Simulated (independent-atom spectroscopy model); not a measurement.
**Ba₂PrSbO₆: ion backscattering**

Material: Ba₂PrSbO₆, density 6.394 g/cm³ (from a DFT-relaxed cell). Calculated for a thin film: kinematic factor at the mean atomic weight, Rutherford cross section in the laboratory frame with L'Ecuyer screening, area = atoms × cross section. Energy loss, isotope splitting and nuclear resonances are left out, resolution is ideal, and atoms about as light as the ion give no peak.

Input settings:

```yaml
task: "rbs"
elements: ["Ba", "Pr", "Sb", "O"]
counts: [2, 1, 1, 6]
density: 6.394   # g/cm^3
ion: "He"
ion_energy: 1.5   # MeV
scattering_angle: 160   # deg
```

Conditions: 1.5 MeV ⁴He ions, scattering angle 160°.

```
energy (keV)  assignment  relative intensity  kinematic factor  cross section (b/sr)
         556           O                 5.5            0.3708                 0.139
        1320          Sb                41.5            0.8802                  6.28
        1340          Ba               100.0            0.8931                  7.56
        1343          Pr                55.4            0.8956                  8.38
```
